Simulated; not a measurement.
Values for one crystal, relaxed and computed with r²SCAN in a plane-wave PAW code; other levels are named.

| Property | Result |
|---|---|
| Volume per atom | 21.54 Å³ |
| Band gap | 3.03 eV (smallest direct gap 3.04 eV) |
| Electron effective mass | 0.22, 0.22, 0.28 mₑ (principal values) |
| Formation energy from the elements (no fitted shifts) | -1061 meV/atom |
| Valence-band maximum | off the standard path, at k = (-0.115, 0.115, 0.010) in fractions of the reciprocal vectors |
| Conduction-band minimum | at Γ |

Task: Which compound is it?
A. YN, rock salt
B. MnS, nearly rock salt
C. MgZn3S4, C2 (Pearson symbol mS64)
D. MnGa2S4, I-4 (Mn on 2d, Ga on 2c, Ga on 2b, S on 8g)

Result: C, MgZn3S4, C2 (Pearson symbol mS64)

The start of the workflow was typed in or built on a structure type; neither database checked (COD, Materials Project) lists it. Whether it is the stable phase at ambient conditions was not checked. The r²SCAN relaxation kept the symmetry of its start; whether a distortion lowers the energy is not shown. The references are the lowest solids computed at this level, not always the standard phases.

Potentials: the later of the program's two PAW sets.
